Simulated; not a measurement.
# Ba2SnBi: balancing the decomposition

All numbers below come from DFT PBE, scalar-relativistic, plane waves, PAW. Settings: cutoff 420 eV, Γ-centred meshes spaced at most about 0.3 Å⁻¹, and about 0.25 Å⁻¹ or finer for metals (2π included), Gaussian smearing. No spin polarisation.

Formation energies are uncorrected and refer to the elements' standard structures at the same level. The references include grey tin.

All energies are static (0 K, no zero-point motion). These runs have no spin–orbit coupling, which can matter for Bi.

A trial structure of Ba2SnBi (reached from: close-packed layers stacked ABAB; relaxed: space group P-6m2 (No. 187), a = 4.361 Å, c = 10.442 Å) has a formation energy of -0.458 eV/atom. At its composition the lowest mixture among the elements and 19 reference phases computed alike (others may be missing) consists of these:

| phase | source | ΔE_f (eV/atom) |
| --- | --- | --- |
| Ba4Bi3 (I-43d) | COD | -0.946 |
| BaSn (Cmcm) | Materials Project | -0.720 |
| Ba3Sn5 (Cmcm) | COD | -0.641 |

Question: Write the balanced decomposition and find its energy per atom, per formula unit and per mole of formula units.

Answer: Balancing Ba, Sn and Bi gives 6 Ba2SnBi → 2 Ba4Bi3 + BaSn + Ba3Sn5. The left side holds 24 atoms, and the products take 14/24 (Ba4Bi3), 2/24 (BaSn) and 8/24 (Ba3Sn5) of them. The mixture therefore lies at 14/24 × (-0.946) + 2/24 × (-0.720) + 8/24 × (-0.641) = -0.826 eV/atom. The reaction energy is -0.826 − (-0.458) = -0.368 eV/atom. Times 4 atoms that is -1.472 eV per Ba2SnBi, and times 96.485 it is -142 kJ per mole of Ba2SnBi. Decomposition is downhill, so the trial structure is unstable against this mixture.
